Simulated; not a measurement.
Task: BaTiO₃ in space group R3m (No. 160; Ba on 3a, Ti on 3a, O on 9b) is relaxed with PBEsol in a plane-wave PAW code. What lattice parameters of the conventional cell result?

Result: a = 5.635 Å, c = 6.926 Å.

Task: Give the free coordinates with the occupied sites.

Result: In one choice of origin and axes:

```
atom  site  symmetry       x       y       z
----  ----  --------  ------  ------  ------
Ba      3a        3m  0.0000  0.0000  0.0005
Ti      3a        3m  0.0000  0.0000  0.5115
O       9b        .m  0.1688  0.3375  0.3197
```

Task: Is it a metal or does it have a gap at this level?

Result: A gap of 2.32 eV, indirect.

This is a known low-temperature phase of the composition, computed here at zero pressure and temperature. The cell was relaxed with PBEsol under the symmetry of its start; whether a distortion lowers the energy is not shown. The run is not spin-polarised. Spin–orbit coupling is left out wherever it is not named.

Potentials: the earlier of the program's two PAW sets. The files were generated under PBE; for other functionals the program regenerates the frozen cores, and for LDA and PBEsol the local potential too.
